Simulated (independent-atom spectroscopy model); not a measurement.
X-ray reflectivity of V / Si

Model calculation of the specular X-ray reflectivity by Parratt recursion with Névot-Croce roughness and Henke factors; no beam divergence or background; θ is the grazing angle of incidence, not 2θ. Photon energy 8047.8 eV; layers from the top.

| layer | density (g/cm³) | thickness (nm) | roughness of its top (nm) |
| --- | --- | --- | --- |
| V | 5.8 | 9.21 | 0.5 |
| Si | 2.33 | substrate | 0.91 |

| θ (°) | log₁₀ R |
| --- | --- |
| 0.1 | -0.03 |
| 0.15 | -0.04 |
| 0.2 | -0.07 |
| 0.25 | -0.17 |
| 0.3 | -0.31 |
| 0.35 | -0.51 |
| 0.4 | -0.80 |
| 0.45 | -1.17 |
| 0.5 | -1.67 |
| 0.55 | -2.28 |
| 0.6 | -2.63 |
| 0.65 | -2.47 |
| 0.7 | -2.37 |
| 0.75 | -2.38 |
| 0.8 | -2.49 |
| 0.85 | -2.69 |
| 0.9 | -2.96 |
| 0.95 | -3.29 |
| 1 | -3.57 |
| 1.05 | -3.64 |
| 1.1 | -3.57 |
| 1.15 | -3.52 |
| 1.2 | -3.54 |
| 1.25 | -3.62 |
| 1.3 | -3.76 |
| 1.35 | -3.95 |
| 1.4 | -4.15 |
| 1.45 | -4.32 |
| 1.5 | -4.41 |
| 1.55 | -4.44 |
| 1.6 | -4.45 |
| 1.65 | -4.49 |
| 1.7 | -4.56 |
| 1.75 | -4.66 |
| 1.8 | -4.79 |
| 1.85 | -4.92 |
| 1.9 | -5.04 |
| 1.95 | -5.14 |
| 2 | -5.21 |
| 2.05 | -5.27 |
| 2.1 | -5.33 |
| 2.15 | -5.41 |
| 2.2 | -5.50 |
| 2.25 | -5.60 |
| 2.3 | -5.70 |
| 2.35 | -5.80 |
| 2.4 | -5.90 |
| 2.45 | -5.98 |
| 2.5 | -6.07 |
| 2.55 | -6.15 |

The reflectivity stays below one half from 0.3° on. Away from its ends the grid shows 2 minima deeper than 0.02 in log₁₀ R, and log₁₀ R is -6.1 at 2.55°.
